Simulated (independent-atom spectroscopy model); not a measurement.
Ion backscattering of HoIn₅Co

Material: HoIn₅Co, density 8.648 g/cm³ (from a cell in the Crystallography Open Database). Simulated ion backscattering from a thin film (Rutherford cross sections with L'Ecuyer screening, mean atomic weights, no energy loss or resonances); ideal resolution, and atoms about as light as the ion give no peak.

Conditions: 2 MeV ⁴He ions, scattering angle 120°.

```
energy (keV)  assignment  relative intensity  kinematic factor  cross section (b/sr)
        1631          Co                 6.1            0.8154                  1.66
        1801          In               100.0            0.9007                  5.47
        1860          Ho                37.2            0.9298                  10.2
```
